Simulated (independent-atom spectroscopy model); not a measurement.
## X-ray reflectivity of La₂O₃ / Ru / VO₂ / SiO₂

Model calculation of the specular X-ray reflectivity by Parratt recursion with Névot-Croce roughness and Henke factors; no beam divergence or background; θ is the grazing angle of incidence, not 2θ. Photon energy 8047.8 eV; layers from the top.

| layer | density (g/cm³) | thickness (nm) | roughness of its top (nm) |
| --- | --- | --- | --- |
| La₂O₃ | 6.32 | 54.6 | 0.44 |
| Ru | 10.77 | 2.87 | 0.45 |
| VO₂ | 4.06 | 3.57 | 0.91 |
| SiO₂ | 2.2 | substrate | 0.42 |

(θ (°), log₁₀ R): (0.070, -0.03), (0.090, -0.04), (0.110, -0.04), (0.130, -0.05), (0.150, -0.06), (0.170, -0.07), (0.190, -0.09), (0.210, -0.10), (0.230, -0.12), (0.250, -0.14), (0.270, -0.17), (0.290, -0.21), (0.310, -0.29), (0.330, -0.42), (0.350, -0.64), (0.370, -0.84), (0.390, -1.04), (0.410, -1.17), (0.430, -1.26), (0.450, -1.59), (0.470, -1.37), (0.490, -1.71), (0.510, -1.88), (0.530, -1.58), (0.550, -2.00), (0.570, -2.21), (0.590, -1.77), (0.610, -2.07), (0.630, -2.73), (0.650, -2.03), (0.670, -2.08), (0.690, -2.93), (0.710, -2.45), (0.730, -2.15), (0.750, -2.55), (0.770, -3.28), (0.790, -2.41), (0.810, -2.39), (0.830, -3.17), (0.850, -3.01), (0.870, -2.47), (0.890, -2.67), (0.910, -4.11), (0.930, -2.87), (0.950, -2.60), (0.970, -3.04), (0.990, -4.08), (1.010, -2.84), (1.030, -2.78), (1.050, -3.54), (1.070, -3.59), (1.090, -2.90), (1.110, -3.04), (1.130, -4.34), (1.150, -3.43), (1.170, -3.05), (1.190, -3.37), (1.210, -4.91), (1.230, -3.44), (1.250, -3.27)

The reflectivity stays below one half from 0.33° on. Away from its ends the grid shows 12 minima deeper than 0.02 in log₁₀ R, and log₁₀ R is -3.3 at 1.25°. Above the critical angle this step would barely resolve the fastest fringes.
